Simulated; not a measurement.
CaTiO3:
```
CELL_PARAMETERS angstrom
      3.84240     0.00000     0.00000
      0.00000     3.84240     0.00000
      0.00000     0.00000     3.84240
ATOMIC_POSITIONS crystal
  Ca 0.00000 0.00000 0.00000
  Ti 0.50000 0.50000 0.50000
  O  0.00000 0.50000 0.50000
  O  0.50000 0.50000 0.00000
  O  0.50000 0.00000 0.50000
```

Relaxed with HSE06. Special points in fractions of this cell's reciprocal vectors: Γ (0.000, 0.000, 0.000); X (0.000, 0.500, 0.000); M (0.500, 0.500, 0.000); R (0.500, 0.500, 0.500).

Q: List the band energies nearest the valence-band maximum at these points for DFT-HSE06 with PAW potentials.

A: In eV from the valence-band maximum; about four levels below and three above (degenerate sets whole), none deeper than 8.9 eV; points with the same levels are listed once.

| k | below | above |
|---|---|---|
| Γ | -1.32 -1.32 -1.32 -0.50 -0.50 -0.50 | 3.42 3.42 3.42 |
| X | -2.84 -2.84 -2.14 -0.83 -0.83 | 3.64 5.70 5.70 |
| M | -2.17 -2.17 -1.97 -0.10 | 5.72 5.72 6.24 |
| R | -4.87 -4.87 -4.87 -4.87 -4.87 0.00 0.00 0.00 | 6.53 6.53 6.53 |

Space group Pm-3m (cubic perovskite). A made-up cell: these elements were put on the sites of a structure type; the Crystallography Open Database files this formula in space group No. 221, but the cells were not matched. Its standing as an ambient phase is unchecked. Symmetry was held in the HSE06 relaxation; its stability against distortions is not shown here. The run is not spin-polarised. The hybrid was solved on a coarse mesh, the path and, where they were found, the r²SCAN edge points; its band edges are the extreme levels among these.

Potentials: the later of the program's two PAW sets.
